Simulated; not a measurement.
BeS (wurtzite, P6_3mc) at seven volumes, plane-wave PAW r²SCAN, shape and atoms relaxed at each. One row is withheld.

```csv
V (Å³/atom),P (GPa),gap on the k-mesh (eV)
13.151,10.92,3.70
13.585,?,?
14.018,3.13,3.97
14.452,0.00,4.09
14.886,-2.72,4.19
15.319,-5.07,4.29
15.753,-7.11,4.38
```

Q: Fit the shown pressures and predict the withheld one.

A: P = (3/2)B₀(x^(7/2) − x^(5/2))[1 + (3/4)(B′ − 4)(x − 1)] with x = (V₀/V)^(2/3). Least squares on the six rows gives V₀ = 14.452 Å³/atom, B₀ = 97.0 GPa, B′ = 3.76. At V = 13.585, x = 1.0421 and P = 6.74 GPa. The run itself gave 6.74 GPa.

Q: Do the same for the gap.

A: A parabola in y = ln(V/V₀) gives E_g = 4.09 + (3.7)y + (-4)y² eV; at y = -0.0619 that is 3.84 eV. The run gave 3.85 eV.

The start of the workflow was typed in or built on a structure type; neither database checked (COD, Materials Project) lists it. COD files the formula under space group No. 216, so this cell is another polymorph or a model. Whether it is the stable phase at ambient conditions was not checked. The r²SCAN relaxation kept the symmetry of its start; its stability against distortions is not shown here.

Potentials: the earlier of the program's two PAW sets. The files were generated under PBE; for other functionals the program regenerates the frozen cores, and for LDA and PBEsol the local potential too.
